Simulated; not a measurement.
Given:

AlN:
```cif
data_Al2N2
_chemical_formula_sum 'Al2 N2'
_space_group_name_H-M_alt 'P 1'
_space_group_IT_number 1
_cell_length_a 3.13027
_cell_length_b 3.13027
_cell_length_c 5.01808
_cell_angle_alpha 90.000
_cell_angle_beta 90.000
_cell_angle_gamma 120.000
loop_
_space_group_symop_operation_xyz
  'x, y, z'
loop_
_atom_site_label
_atom_site_type_symbol
_atom_site_fract_x
_atom_site_fract_y
_atom_site_fract_z
_atom_site_occupancy
Al1 Al 0.66667 0.33333 0.00337 1
Al2 Al 0.33333 0.66667 0.50337 1
N1 N 0.66667 0.33333 0.62183 1
N2 N 0.33333 0.66667 0.12183 1
```

This is the PBE-relaxed structure.

Q: All from DFT-PBE with PAW potentials, unless another level is named. Predict the static dielectric constant ε0 (ions relaxed, cell fixed).

A: 8.29 (xx = yy), 9.84 (zz).

Q: And the Born charges (a third of the trace)?

A: Al +2.58, N -2.58 e.

Q: Predict the largest static χ(2) component.

A: 8.0 pm/V.

Q: What about the electronic dielectric constant ε∞ (DFPT)?

A: 4.48 (xx = yy), 4.70 (zz).

Space group P6_3mc (wurtzite). The cell was relaxed with PBE under the symmetry of its start; phonons on a q-mesh show no instability.

Potentials: the later of the program's two PAW sets.
